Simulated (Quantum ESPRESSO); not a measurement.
Field gradients of Al2ZnS4 from PBE PAW (JTH datasets; density from pw.x of a modified build of Quantum ESPRESSO, gradients reconstructed from it by a script). The input of pw.x:

```
&CONTROL
  calculation = 'scf'
  prefix = 'x'
  pseudo_dir = './pseudo'
  outdir = './out'
  tprnfor = .true.
/
&SYSTEM
  ibrav = 0
  nat = 14
  ntyp = 3
  ecutwfc = 40
  ecutrho = 160
  occupations = 'fixed'
  nbnd = 46
/
&ELECTRONS
  conv_thr = 1e-11
/
ATOMIC_SPECIES
Al 26.982 Al.GGA_PBE-JTH.UPF
Zn 65.380 Zn.GGA_PBE-JTH.UPF
S 32.060 S.GGA_PBE-JTH.UPF
CELL_PARAMETERS angstrom
    0.000000000000     5.004315000000     5.004315000000
    5.004315000000     0.000000000000     5.004315000000
    5.004315000000     5.004315000000     0.000000000000
ATOMIC_POSITIONS crystal
Al     0.125000000000     0.125000000000     0.625000000000
Al     0.125000000000     0.625000000000     0.125000000000
Al     0.125000000000     0.125000000000     0.125000000000
Al     0.625000000000     0.125000000000     0.125000000000
Zn     0.750000000000     0.750000000000     0.750000000000
Zn     0.500000000000     0.500000000000     0.500000000000
S      0.346860000000     0.884380000000     0.884380000000
S      0.365620000000     0.365620000000     0.903140000000
S      0.884380000000     0.346860000000     0.884380000000
S      0.365620000000     0.365620000000     0.365620000000
S      0.884380000000     0.884380000000     0.884380000000
S      0.365620000000     0.903140000000     0.365620000000
S      0.884380000000     0.884380000000     0.346860000000
S      0.903140000000     0.365620000000     0.365620000000
K_POINTS automatic
4 4 4 0 0 0
```
Geometry: a computed entry of the Materials Project; it was not checked against measured cells. It is Al2ZnS4 in Fd-3m; whether this form has been observed was not checked. Stability against distortions was not tested.

Vzz is the sum of three terms, each taken along its main axis: the smooth valence density, the ions (nucleus and frozen core) with the augmentation charges of all other spheres, and the all-electron minus smooth density in the atom's own sphere. The split hangs on the datasets.  Cores are frozen. Against all-electron runs on small test molecules, this scheme's |Vzz| missed by −7 % on Al, −3 % on S.

| site | smooth valence density | ions and other spheres | own sphere | Vzz (a.u.) |
|---|---|---|---|---|
| Al (atoms 1, 2, 3, 4) | -0.097 | 0.097 | ___ | ___ |
| S (atoms 7, 8, 9, 10, 11, 12, …) | -0.067 | 0.085 | ___ | ___ |

Q: What belongs in the gaps?

A: 
- Al (atoms 1, 2, 3, 4), own sphere: -0.032
- Al (atoms 1, 2, 3, 4), Vzz (a.u.): -0.032
- S (atoms 7, 8, 9, 10, 11, 12, …), own sphere: 0.283
- S (atoms 7, 8, 9, 10, 11, 12, …), Vzz (a.u.): 0.301
